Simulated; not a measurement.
MoN in space group P6_3mc (No. 186; N on 2b, Mo on 2a, Mo on 6c, N on 6c) under volume change, LDA in a plane-wave PAW code, shape and atoms relaxed at each volume.

| V (Å³/atom) | E − E(relaxed) (meV/atom) | P (GPa) |
|---|---|---|
| 8.791 | 110.6 | 44.44 |
| 9.081 | 46.3 | 27.11 |
| 9.371 | 10.9 | 12.45 |
| 9.660 | 0.0 | 0.00 |
| 9.950 | 9.7 | -10.48 |
| 10.240 | 36.9 | -19.26 |
| 10.530 | 78.5 | -26.53 |

Question: What does a third-order Birch–Murnaghan fit give for V₀, B₀ and B′?

Answer: V₀ = 9.66 Å³/atom, B₀ = 378 GPa, B′ = 4.7.

The workflow started from an entry of the Crystallography Open Database (COD). Whether it is the stable phase at ambient conditions was not checked. The LDA relaxation kept the symmetry of its start; its stability against distortions is not shown here. The run is not spin-polarised.

Potentials: the later of the program's two PAW sets.
